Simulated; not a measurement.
**Ti₂Ga₃: a bulk modulus from differences**

The structure comes from a proposed guess, relaxed at this level; another structure or a mixture of phases may lie lower.

Level of theory: DFT PBE, scalar-relativistic, plane waves, PAW. Settings of the last relaxation (10-atom cell): 420 eV, 6×6×8 k points, Gaussian smearing of 0.10 eV, no spin polarisation.

```
Ti Ga
1.0
     6.29959    0.00000    0.00000
     0.00000    6.29959    0.00000
     0.00000    0.00000    4.00000
Ti Ga
4 6
Cartesian
  5.0612 3.9508 0.0000
  1.2384 2.3488 0.0000
  2.3488 5.0612 0.0000
  3.9508 1.2384 0.0000
  0.0000 0.0000 0.0000
  2.0008 0.6579 2.0000
  4.2988 5.6417 2.0000
  3.1498 3.1498 2.0000
  5.6417 2.0008 2.0000
  0.6579 4.2988 2.0000
```

The cell was set to several volumes, with shape and atoms relaxed at each where symmetry leaves them free. Pressure is positive in compression, and energies count from the lowest row. No row has a gap on its mesh.

| row | V (Å³/atom) | P (GPa) | ΔE (meV/atom) |
| --- | --- | --- | --- |
| 1 | 13.969 | 18.22 | 96.2 |
| 2 | 14.445 | 12.46 | 50.9 |
| 3 | 14.921 | ? | ? |
| 4 | 15.398 | 3.49 | 5.1 |
| 5 | 15.874 | 0.01 | 0.0 |
| 6 | 16.350 | -2.96 | 4.5 |
| 7 | 16.826 | -5.48 | 17.2 |
| 8 | 17.461 | -8.23 | 44.6 |

Task: Find B = −V·ΔP/ΔV from rows 4 and 6 and from rows 1 and 2, and from the two its slope B′ and its value B0 at zero pressure.

Result: Rows 4 and 6 give −(15.398 + 16.350)/2 × (-2.96 − (3.49))/(16.350 − 15.398) = 107.5 GPa at a mean pressure of 0.27 GPa. Rows 1 and 2 give −(13.969 + 14.445)/2 × (12.46 − (18.22))/(14.445 − 13.969) = 171.9 GPa at a mean pressure of 15.34 GPa. So B′ = (171.9 − 107.5)/(15.34 − (0.27)) = 4.27 and B0 = 107.5 − 4.27 × (0.27) = 106.3 GPa. A third-order Birch–Murnaghan fit to all the energies gives B0 = 107.0 GPa and B′ = 4.4.

Task: Estimate the pressure and energy of row 3.

Result: From row 5, V0 = 15.874 × (1 + (0.01)/106.3) = 15.875 Å³/atom. Murnaghan's form P = (B0/B′)·[(V0/V)^B′ − 1] gives (106.3/4.27) × [(15.875/14.921)^4.27 − 1] = 7.54 GPa; the computed pressure is 7.59 GPa, so the estimate is off by -0.05 GPa. The work of compression from row 4, with the mean of the two pressures, gives ΔE = 5.1 + (7.54 + 3.49)/2 × (15.398 − 14.921)/160.2 × 1000 = 21.5 meV/atom (1 eV/Å³ = 160.2 GPa); the computed value is 21.3 meV/atom.

All volumes keep the k mesh of the relaxed cell. A later test with randomly moved atoms came back to the same energy, though modes that don't fit the test's cell weren't probed.

Wall times with 10 atoms in the input, where recorded: PBE cell relaxation (2 runs), 56 s to 3.5 min each; PBE fixed-volume relaxation (7 runs), 3 to 5.2 min each. They ran on one thread of Intel Xeon at 2.7 GHz. Launch command: `dft run input.yaml --threads 1 --pin off --max-ram 2560MiB --backend cpu --events-out ev --progress --plain --runs-dir out`. The times give a sense of scale, and aren't a controlled comparison. The hosts were shared, so the times are rough. The program was a development build.
